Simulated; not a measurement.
**Cs4LiPb4O6, one structure, two calculations**

Cell: a computed structure from the Materials Project (it need not be an observed phase), taken as it stands.

```cif
data_Cs4LiPb4O6
_symmetry_space_group_name_H-M 'C2'
_symmetry_Int_Tables_number 5
_cell_length_a 13.1467
_cell_length_b 9.2922
_cell_length_c 8.8839
_cell_angle_alpha 90.000
_cell_angle_beta 129.815
_cell_angle_gamma 90.000
loop_
_atom_site_label
_atom_site_type_symbol
_atom_site_symmetry_multiplicity
_atom_site_Wyckoff_symbol
_atom_site_fract_x
_atom_site_fract_y
_atom_site_fract_z
Cs1 Cs 4 c 0.7118 0.2531 0.7027
Cs2 Cs 4 c 0.7399 0.7817 0.7427
Li Li 2 a 0.5000 0.7093 0.0000
Pb6 Pb 4 c 0.9724 0.0232 0.7194
Pb7 Pb 4 c 0.5312 0.9992 0.2788
O10 O 4 c 0.4882 0.7630 0.7841
O12 O 2 a 0.5000 0.5029 0.0000
O13 O 2 b 0.5000 0.0024 0.5000
O14 O 4 c 0.7516 0.0100 0.4960
```

One atom of each set is listed; the run and its k-mesh use a cell of 15 atoms with edges of 8.05, 8.05, 8.88 Å.

First run. Level of theory: DFT, PBE, plane waves and PAW, scalar-relativistic, 420 eV cutoff, Γ-centred 5×5×5 k-points, Fermi–Dirac smearing 0.05 eV.

```json
{"site": "Cs1", "V_zz (10²¹ V/m²)": "8.74", "η": "0.90"}
{"site": "Cs2", "V_zz (10²¹ V/m²)": "3.95", "η": "0.13"}
{"site": "Li", "V_zz (10²¹ V/m²)": "0.53", "η": "0.49"}
{"site": "Pb6", "V_zz (10²¹ V/m²)": "-19.91", "η": "0.25"}
{"site": "Pb7", "V_zz (10²¹ V/m²)": "-18.56", "η": "0.30"}
{"site": "O10", "V_zz (10²¹ V/m²)": "8.25", "η": "0.11"}
{"site": "O12", "V_zz (10²¹ V/m²)": "9.13", "η": "0.17"}
{"site": "O13", "V_zz (10²¹ V/m²)": "9.51", "η": "0.03"}
{"site": "O14", "V_zz (10²¹ V/m²)": "9.71", "η": "0.04"}
```

Second run. The same atoms and settings, except that the functional is r2SCAN and the cutoff is 500 eV.

Task: Given the first result, estimate the second.

Result: 

```json
{"site": "Cs1", "V_zz": "8.99", "η": "0.85", "change of V_zz": "+0.25"}
{"site": "Cs2", "V_zz": "4.21", "η": "0.12", "change of V_zz": "+0.26"}
{"site": "Li", "V_zz": "0.55", "η": "0.49", "change of V_zz": "+0.02"}
{"site": "Pb6", "V_zz": "-21.5", "η": "0.30", "change of V_zz": "-1.56"}
{"site": "Pb7", "V_zz": "-21.2", "η": "0.27", "change of V_zz": "-2.65"}
{"site": "O10", "V_zz": "8.42", "η": "0.13", "change of V_zz": "+0.17"}
{"site": "O12", "V_zz": "9.38", "η": "0.18", "change of V_zz": "+0.25"}
{"site": "O13", "V_zz": "9.87", "η": "0.03", "change of V_zz": "+0.36"}
{"site": "O14", "V_zz": "10.10", "η": "0.04", "change of V_zz": "+0.39"}
```

The largest change of V_zz is on Pb7, from -18.56 to -21.2. In per cent, |V_zz| changes by +3 to +7 on Cs, +8 to +14 on Pb, +2 to +4 on O (all sites that start above 2).

The run finds no gap above 0.1 eV (a metal, or nearly one), so the gradients can move by 10 % or more with the k-mesh. Spin–orbit coupling is left out, which by the program's warning shifts gradients at and beside heavy atoms such as Pb by some per cent, and by up to a factor of two. With these PAW files V_zz is typically within 2 to 3 % of all-electron values, but misses above 10 % occur on Li.
For the second run: The largest force is 0.5 eV/Å, so the atoms aren't at the calculated equilibrium and relaxing them would move these values.

Of two timed runs behind this (inputs of 15 atoms), the shorter took 4.4 min of wall time and the longer 8.9 min, on one thread of Arm Neoverse V2. Launch command: `dft run input.yaml --threads 1 --pin off --max-ram 3072MiB --backend cpu --events-out ev --progress --plain --runs-dir out`. The hosts were shared, so the times are rough. The program was a development build.
